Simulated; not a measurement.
Polymorphs of C, each relaxed with the unnamed program at the r²SCAN level (PAW):

A: Im-3m, a = b = c = 4.8584 Å, α = β = γ = 90.00°

B: Pnma, a = 9.053 Å, b = 2.516 Å, c = 4.141 Å, α = 90.00°, β = 90.00°, γ = 90.00°

C: graphite (P6_3/mmc), a = b = 2.4556 Å, c = 7.0792 Å, α = β = 90.00°, γ = 120.00°

D: I4_1/amd, a = b = 2.5287 Å, c = 8.6202 Å, α = β = γ = 90.00°

E: Fd-3m, a = 9.5878 Å, b = 9.5878 Å, c = 9.5878 Å, α = 90.00°, β = 90.00°, γ = 90.00°

F: Im-3m, a = b = c = 4.3680 Å, α = β = γ = 90.00°

Problem. Order them by energy per atom at 0 K (lowest first) at the level r²SCAN.

Solution. C (+0 meV/atom), B (+283 meV/atom), F (+561 meV/atom), D (+607 meV/atom), A (+816 meV/atom), E (+1225 meV/atom)

Problem. Give each one's gap.

Solution. A 3.06 eV; B 4.53 eV; C no gap; D no gap; E 5.12 eV; F 2.53 eV.

Typed or built starts, not in the databases checked: A; B; F. Not the usual ambient phase: A; B; D; E; F. Weakly bound layers, chains or molecules computed without a dispersion correction, so cells and soft constants are ill determined: C. All cells were relaxed under the symmetry of their starts (and spin orders); stability against distortions was not tested throughout.

Energies hold the estimated change up to a 700 eV cutoff; steps of a few meV lie near the error of the meshes.

Potentials: the earlier of the program's two PAW sets.
